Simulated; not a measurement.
**Does relaxation matter for the field gradients of SiC with Sn replacing Si?**

Start: a supercell of SiC (zinc blende type, F-43m) built from an entry of the Crystallography Open Database (COD), with all atoms left at the host's positions.

Space group F-43m (No. 216); a = 13.0740 Å.

| site | Wyckoff | site symmetry | x | y | z |
| --- | --- | --- | --- | --- | --- |
| Sn | 4a | -43m | 0.0000 | 0.0000 | 0.0000 |
| Si2 | 48h | ..m | 0.1667 | 0.0000 | 0.1667 |
| Si5 | 16e | .3m | 0.3333 | 0.8333 | 0.1667 |
| Si9 | 16e | .3m | 0.6667 | 0.6667 | 0.3333 |
| Si15 | 24f | 2.mm | 0.5000 | 0.6667 | 0.5000 |
| C28 | 16e | .3m | 0.0833 | 0.9167 | 0.0833 |
| C29 | 24g | 2.mm | 0.2500 | 0.9167 | 0.2500 |
| C33 | 48h | ..m | 0.5833 | 0.7500 | 0.4167 |
| C41 | 16e | .3m | 0.4167 | 0.5833 | 0.4167 |
| C54 | 4c | -43m | 0.7500 | 0.2500 | 0.7500 |

One atom of each set is listed; the run and its k-mesh use a cell of 54 atoms with edges of 9.24, 9.24, 9.24 Å.

Computed with an electronic-structure code: DFT, PBE, plane waves and PAW, scalar-relativistic, 420 eV cutoff, Γ-centred 3×3×3 k-points, Fermi–Dirac smearing 0.01 eV.

The largest force at the start is 6.6 eV/Å. Relaxing the ions at fixed cell moves them by 0.188 Å at most (atom 28, C) and 0.053 Å rms.

```json
{"site": "Sn", "moved (Å)": "0.000", "first shell before": "4 C at 1.89 Å", "first shell after": "4 C at 2.07 Å", "V_zz before (10²¹ V/m²)": "0.00", "η before": "–"}
{"site": "Si2", "moved (Å)": "0.032", "first shell before": "4 C at 1.89 Å", "first shell after": "4 C at 1.85–1.89 Å", "V_zz before (10²¹ V/m²)": "-0.12", "η before": "0.92"}
{"site": "Si5", "moved (Å)": "0.001", "first shell before": "4 C at 1.89 Å", "first shell after": "4 C at 1.89 Å", "V_zz before (10²¹ V/m²)": "0.061", "η before": "0.00"}
{"site": "Si9", "moved (Å)": "0.000", "first shell before": "4 C at 1.89 Å", "first shell after": "4 C at 1.89 Å", "V_zz before (10²¹ V/m²)": "-0.024", "η before": "0.00"}
{"site": "Si15", "moved (Å)": "0.000", "first shell before": "4 C at 1.89 Å", "first shell after": "4 C at 1.89 Å", "V_zz before (10²¹ V/m²)": "0.036", "η before": "0.55"}
{"site": "C28", "moved (Å)": "0.188", "first shell before": "1 Sn at 1.89 Å, 3 Si at 1.89 Å", "first shell after": "3 Si at 1.85 Å, 1 Sn at 2.07 Å", "V_zz before (10²¹ V/m²)": "-0.29", "η before": "0.00"}
{"site": "C29", "moved (Å)": "0.003", "first shell before": "4 Si at 1.89 Å", "first shell after": "4 Si at 1.86–1.89 Å", "V_zz before (10²¹ V/m²)": "-0.100", "η before": "0.06"}
{"site": "C33", "moved (Å)": "0.003", "first shell before": "4 Si at 1.89 Å", "first shell after": "4 Si at 1.89 Å", "V_zz before (10²¹ V/m²)": "0.071", "η before": "0.37"}
{"site": "C41", "moved (Å)": "0.000", "first shell before": "4 Si at 1.89 Å", "first shell after": "4 Si at 1.89 Å", "V_zz before (10²¹ V/m²)": "-0.026", "η before": "0.00"}
```

(1) What are V_zz and η after the relaxation?

Results:

(1) 

```
site  V_zz after  η after  change of V_zz
  Sn        0.00        –            0.00
 Si2        0.80     0.59               –
 Si5       0.045     0.00           -0.02
 Si9      -0.053     0.00           -0.03
Si15      -0.020     0.08           -0.06
 C28        0.70     0.00           +0.99
 C29       -0.63     0.02           -0.53
 C33      -0.059     0.79               –
 C41       0.004     0.00           +0.03
```

The largest change of V_zz along a kept axis is on C28, from -0.29 to 0.70. V_zz changes sign on C28 (same axis), Si15 (same axis). On Si2, C33 the largest principal value lies along another axis in the second run, so the two V_zz can't be compared directly. Other sites without a gradient aren't listed.

The defect repeats with the cell of 54 atoms, so it feels its images: sites between two images don't show the values beside a lone defect, and zeros or small values of η there can come from the images' arrangement. Without spin–orbit coupling (the program notes it for Sn) the gradients can shift by some per cent, and by up to a factor of two, as the program warns.
Before: The cell keeps the host's lattice, where the PBE pressure is 9 GPa. The neighbours have not yet relaxed around the defect (largest force 6.6 eV/Å), so the values at and beside it are those of a strained start, not of the defect in a real crystal.
After: The relaxation keeps the site symmetry -43m of the start, so the impurity can't leave its site; a start off the site could end lower. The cell keeps the host's lattice, where the PBE pressure is 7 GPa.

Time and hardware: of two timed runs behind this (inputs of 54 atoms), the shorter needed 36 s of wall time and the longer 78 s, on one thread of Intel Xeon 6975P-C (Granite Rapids). Launch command: `dft run input.yaml --threads 1 --pin off --max-ram 3072MiB --backend cpu --events-out ev --progress --plain --runs-dir out`. The machines were shared, and the program was a development build.
